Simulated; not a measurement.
# Calculated ⁵⁷Fe Mössbauer parameters for Al2FeO4

Cell: a COD entry whose atoms were relaxed with PBE, the cell held.

Space group Fd-3m:1 (No. 227); a = 8.1558 Å.

| site | Wyckoff | site symmetry | x | y | z |
| --- | --- | --- | --- | --- | --- |
| Al | 16d | .-3m | 0.1250 | 0.1250 | 0.6250 |
| Fe | 8a | -43m | 0.7500 | 0.7500 | 0.2500 |
| O | 32e | .3m | 0.8898 | 0.8898 | 0.3898 |

One atom of each set is listed; the run and its k-mesh use a cell of 14 atoms with edges of 5.77, 5.77, 5.77 Å.

Computed with an electronic-structure code: DFT, PBE, plane waves and PAW, scalar-relativistic, collinear spin, 420 eV cutoff, Γ-centred 4×4×4 k-points, Fermi–Dirac smearing 0.02 eV. Start moments as typed (μB): 4 on each Fe, none on the rest.

Isomer shifts (against α-Fe) follow from the electron density at the nucleus, δ = α(ρ − ρ₀), with α = -0.366 mm s⁻¹ a₀³ and ρ₀ = 14904.00 a₀⁻³ from a line fitted to 10 measured compounds at this level of theory (rms miss 0.11 mm/s). ΔE_Q = ½eQV_zz(1 + η²/3)^½ with Q = 0.160 b for the 14.4 keV state. B_c is the Fermi-contact field along the atom's own moment; orbital and dipolar fields are not included.

(1) Give the isomer shift and quadrupole splitting and contact field of each Fe site.

## Answers

(1) 

```json
{"site": "Fe", "atoms": "2", "first shell": "4 O at 1.97 Å", "ρ − ρ₀ (a₀⁻³)": "-2.61", "δ (mm/s)": "0.95", "ΔE_Q (mm/s)": "0.00", "η": "–", "|m| (μB)": "3.16", "B_c (T)": "-24.8"}
```



Runs of this kind can end above the lowest electronic state. Semilocal functionals can leave a metal where correlation in the d or f shell opens a gap in the real compound, and that would change the values at and beside Fe. Semilocal functionals underestimate the core's spin polarisation, so contact fields of ionic iron come out too small in magnitude.

Run time: the run behind this (14 atoms in its input) took 19 s (wall time) on one thread of Intel Xeon 6975P-C (Granite Rapids). Command: `dft run input.yaml --threads 1 --pin off --max-ram 2560MiB --backend cpu --events-out ev --progress --plain --runs-dir out`. The host was shared, and the program was a development build.
